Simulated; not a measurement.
GaN:
```cif
data_GaN
_chemical_formula_sum 'Ga1 N1'
_space_group_name_H-M_alt 'P 1'
_space_group_IT_number 1
_cell_length_a 2.94047
_cell_length_b 2.94047
_cell_length_c 2.65452
_cell_angle_alpha 90.000
_cell_angle_beta 90.000
_cell_angle_gamma 120.000
loop_
_space_group_symop_operation_xyz
  'x, y, z'
loop_
_atom_site_label
_atom_site_type_symbol
_atom_site_fract_x
_atom_site_fract_y
_atom_site_fract_z
_atom_site_occupancy
Ga1 Ga 0.00000 0.00000 0.00000 1
N1 N 0.66667 0.33333 0.50000 1
```

Relaxed with PBEsol.

**Question.** Decompose the optical modes at the zone centre into irreducible representations, and say which are infrared and Raman allowed.

**Answer.** Point group -6m2: Γ_opt = A2'' + E'. Infrared: A2'', E'. Raman: E'.

**Question.** Assign frequencies (DFPT, PBEsol (plane waves, PAW)).

**Answer.** A2'' 86i, E' 303 cm⁻¹.

Space group P-6m2. A made-up cell: these elements were put on the sites of a structure type; neither database checked (COD, Materials Project) lists it. It is not the phase usual at ambient conditions (space group No. 186, 216). Symmetry was held in the PBEsol relaxation. At this level the phase is dynamically unstable (imaginary phonons). As this level gives no gap, phonon frequencies hold no LO–TO term and depend on the k-mesh and smearing (Fermi–Dirac, 0.1 eV here).

Potentials: the earlier of the program's two PAW sets. The files were generated under PBE; for other functionals the program regenerates the frozen cores, and for LDA and PBEsol the local potential too.
